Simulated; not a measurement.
The relaxed structure here is a generated cell of Cu: the first start was made by placing the elements on the sites of a structure type, and the end was not matched to a known phase here, so it may be hypothetical. Known forms of Cu include space group No. 225.

One stationary structure of Cu. Space group Fd-3m (No. 227), diamond type. These are PBE (plane waves to 420 eV, PAW, scalar-relativistic) values and carry that method's errors.

```cif
data_Cu2
_chemical_formula_sum 'Cu2'
_space_group_name_H-M_alt 'P 1'
_space_group_IT_number 1
_cell_length_a 3.78401
_cell_length_b 3.78401
_cell_length_c 3.78401
_cell_angle_alpha 60.000
_cell_angle_beta 60.000
_cell_angle_gamma 60.000
loop_
_space_group_symop_operation_xyz
  'x, y, z'
loop_
_atom_site_label
_atom_site_type_symbol
_atom_site_fract_x
_atom_site_fract_y
_atom_site_fract_z
_atom_site_occupancy
Cu1 Cu 0.25000 0.25000 0.25000 1
Cu2 Cu 0.00000 0.00000 0.00000 1
```

For Cu, the volume per atom is 19.16 Å³, the band gap is no gap (metallic) and the density of states at the Fermi level comes out as about 0.35 states/eV/atom (0.05 eV Fermi–Dirac broadening, 15×15×15 k-mesh). The shortest distances is Cu–Cu 2.32 Å. The k-mesh comes out as 15×15×15.

No spin polarisation in the result.

The run could not lose the symmetry of its start: the end is stationary, and may be a saddle point rather than a minimum.

All atoms sit on sites fixed by symmetry, so only the cell could relax.
